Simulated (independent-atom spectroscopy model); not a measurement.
Sc₇Cl₁₀: neutron scattering length density

Material: Sc₇Cl₁₀, density 2.66 g/cm³ (from a DFT-relaxed cell). Computed from tabulated neutron scattering lengths and cross sections; absorption goes as the wavelength, and magnetic scattering is left out.

Wavelength 10 Å.

| Quantity | Value |
| --- | --- |
| Scattering length density | 4.32 × 10⁻⁶ Å⁻² |
| Absorption coefficient | 7.02 cm⁻¹ |
| Incoherent coefficient | 0.202 cm⁻¹ |
| N × coherent cross section (no crystal structure) | 0.594 cm⁻¹ |
| 1/e length, absorption and incoherent | 1.38 mm |
| X-ray scattering length density at Cu Kα (rₑNΣf₁, Henke) | 21.8 × 10⁻⁶ Å⁻² |
